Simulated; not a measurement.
WO3:
```yaml
crystal:
  lattice:
    - [5.31463, 0.00000, 0.00000]
    - [0.00000, 5.31463, 0.00000]
    - [0.00000, 0.00000, 3.93287]
  atoms:
    - { symbol: W, position: [0.50000, 0.00000, 0.93560] }
    - { symbol: W, position: [0.00000, 0.50000, 0.06440] }
    - { symbol: O, position: [0.50000, 0.00000, 0.48942] }
    - { symbol: O, position: [0.00000, 0.50000, 0.51058] }
    - { symbol: O, position: [0.25000, 0.25000, 0.00000] }
    - { symbol: O, position: [0.25000, 0.75000, 0.00000] }
    - { symbol: O, position: [0.75000, 0.75000, 0.00000] }
    - { symbol: O, position: [0.75000, 0.25000, 0.00000] }
```

Relaxed with PBEsol.

Problem. Give charges and volumes of the independent atoms from Bader basins, with the unnamed program at the PBEsol level (PAW).

Solution. 

```tsv
atom	Bader charge (e)	Bader volume (Å³)
W1	+3.04	9.3
O3	-0.96	15.2
O5	-1.04	14.5
```

Space group P4/nmm. The workflow started from a Materials Project entry (that database holds measured and hypothetical structures alike); the Crystallography Open Database files this formula in space group No. 129, but the cells were not matched. Whether it is the stable phase at ambient conditions was not checked. The PBEsol relaxation kept the symmetry of its start; its stability against distortions is not shown here. The run is not spin-polarised. No Hubbard U is applied. Spin–orbit coupling is left out wherever it is not named.

Potentials: the later of the program's two PAW sets.
